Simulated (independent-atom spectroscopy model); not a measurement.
## Electron backscattering and penetration of EuZn₂Si₂

Material: EuZn₂Si₂, density 6.169 g/cm³ (from a DFT-relaxed cell). Simulated by single-scattering Monte Carlo in a thick homogeneous target (6000 tracks per energy, so values carry statistical noise): Dirac partial-wave elastic cross sections of free atoms and continuous slowing down by the Joy-Luo formula, without straggling or secondary electrons. Tracks are followed down to 3 % of the beam energy or 100 eV, whichever is larger.

Beam tilt 45° from the normal.

```
beam (keV)  backscatter coefficient  mean exit energy / beam energy  depth holding 99 % of tracks (nm)  median deposition depth (nm)  radius holding 90 % of exits (nm)
         7                     0.44                            0.74                                260                            70                                150
        20                     0.45                            0.76                               1400                           400                                820
        30                     0.46                            0.76                               2800                           780                               1600
```

Run: 1.2 s of CPU time on 1 thread of Intel(R) Xeon(R) Processor @ 2.60GHz (shared host), peak memory 0.87 GiB.
